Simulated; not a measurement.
**FrCl (rocksalt structure)**

The computed numbers are results of PBEsol, scalar-relativistic (no spin polarisation) in a plane-wave PAW code at 600 eV, Γ-centred 8×8×8 mesh, 0.05 eV Gaussian smearing; PAW files: the program's generated set soft_2.

```xyz
2
Lattice="0.0000 3.5792 3.5792 3.5792 0.0000 3.5792 3.5792 3.5792 0.0000" Properties=species:S:1:pos:R:3 pbc="T T T"
Fr    3.5792    3.5792    3.5792
Cl    0.0000    0.0000    0.0000
```

This is a trial structure made by placing the elements on a prototype's sites, so it needn't be the stable form.

At this volume the pressure is -0.62 GPa; it isn't quite the equilibrium of this level of theory.

The cell has space group Fm-3m (read at 0.01 Å). In it the stress is -0.62, -0.62, -0.62, 0.00, 0.00, 0.00 GPa and the largest force component 0.000 eV/Å. Each change below starts from this cell, without further relaxation. Stress is in GPa, positive in compression, in the order xx, yy, zz, yz, xz, xy; energies are counted from the cell above.

Question: One atom was moved along a Cartesian axis, and these forces appeared. Which atom, and about how far?
```
atom  Fx (eV/Å)      Fy     Fz
 Fr1      0.000  -0.056  0.000
 Cl2      0.000   0.056  0.000
```

Answer: Atom 1 (Fr) is moved by 0.08 Å along y; the energy changes by 2.2 meV per cell. Moving the other atom the opposite way is the same thing.

Question: What stress follows from an engineering strain of 2 % in xx, atoms carried along?

Answer: -1.03, -0.70, -0.70, 0.00, 0.00, 0.00 GPa; the energy changes by 9.6 meV per cell. The gap on the mesh goes from 4.13 eV to 4.09 eV.
The change of the stress over the strain gives a clamped-atom stiffness of about 20 GPa for this component, a secant value that lies under the elastic constant in tension and over it in compression, by several per cent for each per cent of strain.
In a harmonic crystal the energy would rise by V(½Cε² − σ₀ε), with σ₀ the stress of the unstrained cell, = 9.4 meV, which matches.

Kohn–Sham gaps of semilocal functionals lie under measured ones, often by a third or more. These numbers lack spin–orbit coupling.

Cost: 3 timed runs behind this (PBEsol single point; inputs of 2 atoms) needed 3.2 to 4.6 s of wall time each, on 4 threads (processor not recorded). The program was a development build.
